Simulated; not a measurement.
## GaN with Sn replacing Ga: gradients before and after relaxing the atoms

Start: a supercell of GaN (wurtzite type, P6_3mc) built from an entry of the Crystallography Open Database (COD) (the entry's cell lengths or inner coordinates differ somewhat from later room-temperature determinations), with all atoms left at the host's positions.

```
Sn Ga N
1.0
     6.36000    0.00000    0.00000
    -4.77000    8.26188    0.00000
     0.00000    0.00000   10.33200
Sn Ga N
1 23 24
Direct
  0.16667 0.22222 0.00000
  0.16667 0.22222 0.50000
  0.16667 0.55556 0.00000
  0.16667 0.55556 0.50000
  0.16667 0.88889 0.00000
  0.16667 0.88889 0.50000
  0.66667 0.22222 0.00000
  0.66667 0.22222 0.50000
  0.66667 0.55556 0.00000
  0.66667 0.55556 0.50000
  0.66667 0.88889 0.00000
  0.66667 0.88889 0.50000
  0.33333 0.11111 0.25000
  0.33333 0.11111 0.75000
  0.33333 0.44444 0.25000
  0.33333 0.44444 0.75000
  0.33333 0.77778 0.25000
  0.33333 0.77778 0.75000
  0.83333 0.11111 0.25000
  0.83333 0.11111 0.75000
  0.83333 0.44444 0.25000
  0.83333 0.44444 0.75000
  0.83333 0.77778 0.25000
  0.83333 0.77778 0.75000
  0.16667 0.22222 0.18750
  0.16667 0.22222 0.68750
  0.16667 0.55556 0.18750
  0.16667 0.55556 0.68750
  0.16667 0.88889 0.18750
  0.16667 0.88889 0.68750
  0.66667 0.22222 0.18750
  0.66667 0.22222 0.68750
  0.66667 0.55556 0.18750
  0.66667 0.55556 0.68750
  0.66667 0.88889 0.18750
  0.66667 0.88889 0.68750
  0.33333 0.11111 0.43750
  0.33333 0.11111 0.93750
  0.33333 0.44444 0.43750
  0.33333 0.44444 0.93750
  0.33333 0.77778 0.43750
  0.33333 0.77778 0.93750
  0.83333 0.11111 0.43750
  0.83333 0.11111 0.93750
  0.83333 0.44444 0.43750
  0.83333 0.44444 0.93750
  0.83333 0.77778 0.43750
  0.83333 0.77778 0.93750
```

Atoms are numbered from 1 in the order listed; like atoms form one site, named after its first atom.

Computed with an electronic-structure code: DFT, PBE, plane waves and PAW, scalar-relativistic, 420 eV cutoff, Γ-centred 4×3×2 k-points, Fermi–Dirac smearing 0.01 eV, cell charge +1.

The largest force at the start is 2.3 eV/Å. Relaxing the ions at fixed cell moves them by 0.101 Å at most (atom 40, N) and 0.039 Å rms.

```json
{"site": "Sn", "atom": "1", "moved (Å)": "0.015", "first shell before": "4 N at 1.94–1.95 Å", "first shell after": "4 N at 2.04–2.05 Å", "V_zz before (10²¹ V/m²)": "-1.04", "η before": "0.15"}
{"site": "Ga2", "atom": "2", "moved (Å)": "0.002", "first shell before": "4 N at 1.94–1.95 Å", "first shell after": "4 N at 1.94–1.97 Å", "V_zz before (10²¹ V/m²)": "0.61", "η before": "0.08"}
{"site": "Ga5", "atom": "5", "moved (Å)": "0.037", "first shell before": "4 N at 1.94–1.95 Å", "first shell after": "4 N at 1.92–1.95 Å", "V_zz before (10²¹ V/m²)": "1.80", "η before": "0.40"}
{"site": "Ga7", "atom": "7", "moved (Å)": "0.015", "first shell before": "4 N at 1.94–1.95 Å", "first shell after": "4 N at 1.93–1.94 Å", "V_zz before (10²¹ V/m²)": "-1.78", "η before": "0.56"}
{"site": "Ga11", "atom": "11", "moved (Å)": "0.048", "first shell before": "4 N at 1.94–1.95 Å", "first shell after": "4 N at 1.92–1.95 Å", "V_zz before (10²¹ V/m²)": "1.86", "η before": "0.34"}
{"site": "Ga12", "atom": "12", "moved (Å)": "0.015", "first shell before": "4 N at 1.94–1.95 Å", "first shell after": "4 N at 1.94 Å", "V_zz before (10²¹ V/m²)": "0.22", "η before": "0.35"}
{"site": "Ga14", "atom": "14", "moved (Å)": "0.068", "first shell before": "4 N at 1.94–1.95 Å", "first shell after": "4 N at 1.92–1.97 Å", "V_zz before (10²¹ V/m²)": "1.74", "η before": "0.24"}
{"site": "Ga16", "atom": "16", "moved (Å)": "0.068", "first shell before": "4 N at 1.94–1.95 Å", "first shell after": "4 N at 1.92–1.97 Å", "V_zz before (10²¹ V/m²)": "1.69", "η before": "0.29"}
{"site": "Ga20", "atom": "20", "moved (Å)": "0.068", "first shell before": "4 N at 1.94–1.95 Å", "first shell after": "4 N at 1.92–1.97 Å", "V_zz before (10²¹ V/m²)": "1.73", "η before": "0.25"}
{"site": "Ga22", "atom": "22", "moved (Å)": "0.011", "first shell before": "4 N at 1.94–1.95 Å", "first shell after": "4 N at 1.93–1.95 Å", "V_zz before (10²¹ V/m²)": "0.36", "η before": "0.58"}
{"site": "Ga23", "atom": "23", "moved (Å)": "0.003", "first shell before": "4 N at 1.94–1.95 Å", "first shell after": "4 N at 1.94–1.95 Å", "V_zz before (10²¹ V/m²)": "-0.80", "η before": "0.13"}
{"site": "N25", "atom": "25", "moved (Å)": "0.098", "first shell before": "1 Sn at 1.94 Å, 3 Ga at 1.95 Å", "first shell after": "3 Ga at 1.96 Å, 1 Sn at 2.05 Å", "V_zz before (10²¹ V/m²)": "1.06", "η before": "0.14"}
{"site": "N38", "atom": "38", "moved (Å)": "0.092", "first shell before": "3 Ga at 1.94–1.95 Å, 1 Sn at 1.95 Å", "first shell after": "3 Ga at 1.93–1.97 Å, 1 Sn at 2.04 Å", "V_zz before (10²¹ V/m²)": "1.04", "η before": "0.26"}
{"site": "N40", "atom": "40", "moved (Å)": "0.101", "first shell before": "3 Ga at 1.94–1.95 Å, 1 Sn at 1.95 Å", "first shell after": "3 Ga at 1.95–1.97 Å, 1 Sn at 2.04 Å", "V_zz before (10²¹ V/m²)": "1.00", "η before": "0.23"}
{"site": "N42", "atom": "42", "moved (Å)": "0.011", "first shell before": "4 Ga at 1.94–1.95 Å", "first shell after": "4 Ga at 1.92–1.95 Å", "V_zz before (10²¹ V/m²)": "0.41", "η before": "0.89"}
{"site": "N48", "atom": "48", "moved (Å)": "0.020", "first shell before": "4 Ga at 1.94–1.95 Å", "first shell after": "4 Ga at 1.93–1.95 Å", "V_zz before (10²¹ V/m²)": "0.46", "η before": "0.69"}
```

(1) What are V_zz and η after the relaxation?

Answers

(1) 

```tsv
site	atom	V_zz after	η after	change of V_zz
Sn	1	1.57	0.27	+2.61
Ga2	2	1.65	0.09	+1.04
Ga5	5	2.27	0.52	+0.47
Ga7	7	1.94	0.19	–
Ga11	11	2.53	0.46	+0.67
Ga12	12	0.65	0.79	+0.43
Ga14	14	3.73	0.42	+1.99
Ga16	16	3.62	0.52	+1.93
Ga20	20	3.67	0.43	+1.94
Ga22	22	1.21	0.16	+0.85
Ga23	23	-0.46	0.55	+0.34
N25	25	1.79	0.03	+0.73
N38	38	1.63	0.11	+0.59
N40	40	1.75	0.15	+0.75
N42	42	-0.26	0.60	-0.67
N48	48	0.22	0.42	–
```

The largest change of V_zz along a kept axis is on Sn, from -1.04 to 1.57. Small gradients that grow severalfold: Ga22 (0.36 to 1.21), Ga24 (0.20 to 1.08), Ga18 (0.16 to 1.14). In per cent, |V_zz| changes by -43 to +173 on Ga, +57 to +75 on N (all sites that start above 0.5, bar those whose gradient vanishes or changes sign or whose main axis turns by over 40°). Where |V_zz| stays above 0.1 and the axes keep their order, η moves most on Ga12, from 0.35 to 0.79. On Ga11, Ga5, Sn, N42, N37, N43 (not all in the table) V_xx and V_yy change places (or their axes turn by over 50°), so the two values of η hide a larger change. V_zz changes sign on Sn (same axis), N42 (axis turned by 10°). On Ga7, N48, Ga21, N31, N46, N39, N26, N29 and 9 more sites (not all in the table) the largest principal value lies along another axis in the second run, so the two V_zz can't be compared directly. The table leaves out 32 of the 48 sites, with |V_zz| up to 2.67; their tensors move by 1.26 at most along any direction. The statements above cover all sites. The host's own positions weren't relaxed first, so part of the change far from the defect can be the host's relaxation.

The defect repeats with the cell of 48 atoms, so it feels its images: sites between two images don't show the values beside a lone defect, and zeros or small values of η there can come from the images' arrangement. Ga and N carry a gradient in the pure host already, so the values there aren't the defect's effect alone. A uniform background compensates the cell's charge. Without spin–orbit coupling (the program notes it for Sn) the gradients can shift by some per cent, and by up to a factor of two, as the program warns. The cell keeps the host's lattice, where the PBE pressure is 11 GPa (in a charged cell this depends on the convention for the mean potential).
Before: The neighbours have not yet relaxed around the defect (largest force 2.3 eV/Å), so a real crystal will differ.

Of two timed runs behind this (inputs of 48 atoms), the shorter took 2 min of wall time and the longer 6.6 min, on 4 threads of Arm Neoverse V1. Launch command: `dft run input.yaml --threads 4 --pin off --max-ram 8192MiB --backend cpu --events-out ev --progress --plain --runs-dir out`. The machines were shared, and the program was a development build.
